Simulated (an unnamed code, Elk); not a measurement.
## Core holes on Al in elemental Al

```
Al
1.0
     0.00000    4.03993    4.03993
     4.03993    0.00000    4.03993
     4.03993    4.03993    0.00000
Al
8
Direct
  0.00000 0.00000 0.00000
  0.00000 0.00000 0.50000
  0.00000 0.50000 0.00000
  0.00000 0.50000 0.50000
  0.50000 0.00000 0.00000
  0.50000 0.00000 0.50000
  0.50000 0.50000 0.00000
  0.50000 0.50000 0.50000
```

The cell is held at a set volume and isn't relaxed, so it needn't be at zero pressure.

Computed with Elk 11.2.3 (with local patches); functional PBEsol, scalar-relativistic. Settings: a Γ-centred 6×6×6 k mesh, Fermi–Dirac smearing of 0.082 eV, R·Kmax = 7, lmax = 8, sphere radii Al 2.42 bohr, no spin polarisation. Methods: all-electron APW+lo with Dirac cores.

Elk's basis wasn't converged run by run.

Part or all of an electron is taken from a core state of atom 1 (Al) and put into the lowest empty bands, so the cell stays neutral. The hole repeats at 5.7 Å and is shared by both spins, which makes its energy higher than that of a spin-polarised hole, most of all for deep s shells.

| hole | ground-state level below the Fermi level (eV) | ΔE per electron (eV) | level below the new Fermi level (eV) | valence charge drawn into the sphere (e) |
| --- | --- | --- | --- | --- |
| 0.50 in 2s | 102.93 | 107.05 | ? | ? |
| 1.00 in 2s | 102.93 | 111.18 | 119.35 | 0.855 |

(1) Fill in "level below the new Fermi level (eV)" for the row "0.50 in 2s".

(2) Fill in "valence charge drawn into the sphere (e)" for the row "0.50 in 2s".

(3) Which two entries should agree by Slater's transition-state argument, and do they?

(4) What does the unnamed code give on PAW files with a hole dataset, in the same cell and mesh (cutoff 420 eV, files made under PBE, valence without spin)?

(5) Replace the atom by Si (the equivalent core). How alike is the screening?

Answers

(1) 111.22.

(2) 0.405.

(3) The level at half a hole and the energy of the whole hole: 111.22 against 111.18 eV, a difference of 0.04 eV. The whole hole costs 8.2 eV more than the depth of the ground-state level.

(4) 2s 110.40 eV. 

(5) The sphere gains 1.004 e over the ground state, against 0.855 e of valence charge with the whole hole.

Wall-clock times with 8 atoms in the input: unnamed code, 3.1 s, on 2 threads of Intel Xeon Platinum 8259CL (Skylake/Cascade Lake). The times give a sense of scale. The hosts were shared, so the times are rough. The unnamed code was a development build.
